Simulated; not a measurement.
**How far is this TiW2C3 from the hull?**

Computed with an electronic-structure code, DFT PBE, scalar-relativistic, plane waves, PAW. All cells share a 420 eV cutoff and Γ-centred k meshes spaced at most about 0.3 Å⁻¹ (about 0.25 or finer for metals, 2π included). No spin polarisation.

Formation energies are uncorrected and refer to the elements' standard structures at the same level.

All energies are static (0 K, no zero-point motion). These runs have no spin–orbit coupling, which can matter for W. The reference form of C is held partly by dispersion forces, which this level lacks.

The competitors are the elements and 7 reference phases of this chemical system (from databases or known types: Ti2C, Ti3C2, Ti8C5, TiC, TiW, W2C, WC), relaxed at the same level; other known phases may be missing.

The candidate was reached from: Ti and W ordered on tungsten carbide sites.

```
Ti W C
1.0
     5.10717    0.00000    0.00000
    -2.55358    4.42294    0.00000
     0.00000    0.00000    2.81538
Ti W C
1 2 3
Direct
  0.00000 0.00000 0.00000
  0.66667 0.33333 0.00000
  0.33333 0.66667 0.00000
  0.00000 0.65754 0.50000
  0.65754 0.00000 0.50000
  0.34246 0.34246 0.50000
```

Problem. Is it stable, and against what?

Solution. Not stable. Its formation energy is -0.076 eV/atom. The lowest competing mixture at this composition is this:

```tsv
phase	space group	source	share of atoms	ΔE_f (eV/atom)
TiC	Fm-3m (No. 225)	textbook type	0.3333	-0.831
WC	P-6m2 (No. 187)	Materials Project	0.6667	-0.145
```

The mixture lies at -0.374 eV/atom, and the candidate lies 0.30 eV/atom above it. The candidate matches no cell in the subsets of the Crystallography Open Database and the Materials Project at hand. The margin is far too high for a likely synthesis.
